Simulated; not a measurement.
Starting cell, BaTiO3 (tetragonal-perovskite type, space group P4mm):

```
CELL_PARAMETERS angstrom
      3.98546     0.00000     0.00000
      0.00000     3.98546     0.00000
      0.00000     0.00000     8.40267
ATOMIC_POSITIONS crystal
  Ti 0.50000 0.50000 0.22883
  Ti 0.50000 0.50000 0.72883
  Ba 0.00000 0.00000 0.47022
  Ba 0.00000 0.00000 0.97022
  O  0.50000 0.50000 0.44450
  O  0.50000 0.50000 0.94450
  O  0.50000 0.00000 0.20472
  O  0.50000 0.00000 0.70472
  O  0.00000 0.50000 0.20472
  O  0.00000 0.50000 0.70472
```

A phonon eigenvector at Z = (0.0, 0.0, 0.5) is frozen into this cell: atom i moves by Q times the vector below, so Q is the largest atomic displacement, in Å. The cell is held. It is one choice among 2 degenerate patterns. (q is in reciprocal vectors of the primitive cell; the cell shown is doubled to hold the pattern.)

```json
[
 {"atom": "Ti1", "x": "0.000", "y": "-0.927", "z": "0.000"},
 {"atom": "Ti2", "x": "0.000", "y": "0.927", "z": "0.000"},
 {"atom": "Ba3", "x": "0.000", "y": "-0.115", "z": "0.000"},
 {"atom": "Ba4", "x": "0.000", "y": "0.115", "z": "0.000"},
 {"atom": "O5", "x": "0.000", "y": "-0.002", "z": "0.000"},
 {"atom": "O6", "x": "0.000", "y": "0.002", "z": "0.000"},
 {"atom": "O7", "x": "0.000", "y": "1.000", "z": "0.000"},
 {"atom": "O8", "x": "0.000", "y": "-1.000", "z": "0.000"},
 {"atom": "O9", "x": "0.000", "y": "0.690", "z": "0.000"},
 {"atom": "O10", "x": "0.000", "y": "-0.690", "z": "0.000"}
]
```

Level of theory: PBE (plane waves to 420 eV, PAW, scalar-relativistic). k mesh 8×8×4 (Γ-centred), Fermi-Dirac smearing 0.05 eV. BaTiO3 is run without spin polarisation. BaTiO3 was relaxed with its symmetry unable to fall.

At one point of the scan the forces (eV/Å) are:

| atom | Fx | Fy | Fz |
|---|---|---|---|
| Ti1 | 0.000 | 0.480 | -0.123 |
| Ti2 | 0.000 | -0.480 | -0.123 |
| Ba3 | 0.000 | -0.072 | -0.014 |
| Ba4 | 0.000 | 0.072 | -0.014 |
| O5 | 0.000 | -0.013 | 0.182 |
| O6 | 0.000 | 0.013 | 0.182 |
| O7 | 0.000 | -0.492 | -0.043 |
| O8 | 0.000 | 0.492 | -0.043 |
| O9 | 0.000 | -0.018 | -0.003 |
| O10 | 0.000 | 0.018 | -0.003 |

**Question.** Which point is it?
A) Q = 0.073 Å
B) Q = 0.092 Å
C) Q = 0.055 Å
D) Q = 0.110 Å

**Answer.** B, Q = 0.092 Å

(A displaced cell: forces are minus the slopes of the energy, force constants its curvatures, and phonons follow from these.)
